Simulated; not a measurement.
NaTaO₃ (cubic perovskite)

```
NaTaO3
1.0
    3.91488     0.00000     0.00000
    0.00000     3.91488     0.00000
    0.00000     0.00000     3.91488
Na Ta O
1 1 3
Direct
  0.00000   0.00000   0.00000
  0.50000   0.50000   0.50000
  0.50000   0.00000   0.50000
  0.00000   0.50000   0.50000
  0.50000   0.50000   0.00000
```

The slice is a {100} plane (indices of the conventional cell) through the point (0.000, 0.000, 0.000) (fractional), spanned by u = [100] and v = [010] in vectors of this cell: u (3.91 Å) and v (3.91 Å, at 90° to u). It covers one period; positions are fractions (u, v).

All values below come from LDA (plane waves to 420 eV, PAW, scalar-relativistic). k mesh 9×9×9. Inside the PAW spheres the values are not all-electron values, and peaks at nuclei hang on which shells count as valence. NaTaO3 is run without spin polarisation. NaTaO3 was relaxed with its symmetry unable to fall. Spin-orbit coupling is left out, though Ta is heavy.

Task: Predict the map of the electron localisation function (ELF) on the slice.

Result: 
```
|xxxx7763000000000000000003677xxx|
|xxx777520000000000000000025777xx|
|xx77764100000000000000000146777x|
|77776520000000000000000000256777|
|77765200000011111111100000025677|
|66542000000122333332210000002456|
|33210000002345555555432000000123|
|00000000024566777776654200000000|
|00000000245778888888775420000000|
|00000002457889999999887542000000|
|00000013578999999999998753100000|
|00000124678999999999998764210000|
|000001256899999xxx99999865210000|
|00000135789999xxxxx9999875310000|
|0000013578999xxxxxxx999875310000|
|0000013578999xxxxxxx999875310000|
|0000013578999xxxxxxx999875310000|
|00000135789999xxxxx9999875310000|
|000001256899999xxx99999865210000|
|00000124678999999999998764210000|
|00000013578999999999998753100000|
|00000002457889999999887542000000|
|00000000245778888888775420000000|
|00000000024566777776654200000000|
|33210000002345555555432000000123|
|66542000000122333332210000002456|
|77765200000011111111100000025677|
|77776520000000000000000000256777|
|xx77764100000000000000000146777x|
|xxx777520000000000000000025777xx|
|xxxx7763000000000000000003677xxx|
|xxxx7763000000000000000003677xxx|
```
Scale: ten equal steps from 0.01 (start of '0') to 0.82 (end of '9'), in the order '0123456789'. Values: electron localisation function (ELF). The map has 32 points along u (one character each, u = 0 at the left) and 32 along v (v = 0 in the bottom row). Points within 0.4 Å of a nucleus are blanked (x), as the pseudised field means little there.
